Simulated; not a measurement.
In PBEsol (plane waves, PAW), InMo2N in the hexagonal phase (P6_3/mmc; In on 2d, Mo on 4f, N on 2a) relaxes to a = 3.177 Å, c = 13.266 Å. In has 12 nearest neighbours from 2.95 Å (anticuboctahedral); N has 6 nearest neighbours from 2.09 Å (octahedral). Against the elements it lies at -0.13 eV/atom, with no fitted shifts.

Electronic character: metallic (no gap). Gap from PBEsol with spin–orbit coupling: none (metallic). The magnetic state found is non-magnetic (starting moments vanished).

The relaxed-ion elastic constants in GPa are C11 = 162, C12 = 202, C13 = 141, C33 = 292, C44 = 76.8.

The start of the workflow was typed in or built on a structure type; neither database checked (COD, Materials Project) lists it. Its standing as an ambient phase is unchecked. The PBEsol relaxation kept the symmetry of its start. At this level the phase is mechanically unstable. The workflow began spin-polarised and lost its moments. As this level gives no gap, shear constants depend on the k-mesh and smearing (Fermi–Dirac, 0.1 eV here). The references are the lowest solids computed at this level, not always the standard phases (solids in place of the gases). Spin–orbit coupling is left out wherever it is not named.

Potentials: the earlier of the program's two PAW sets. The files were generated under PBE; for other functionals the program regenerates the frozen cores, and for LDA and PBEsol the local potential too.
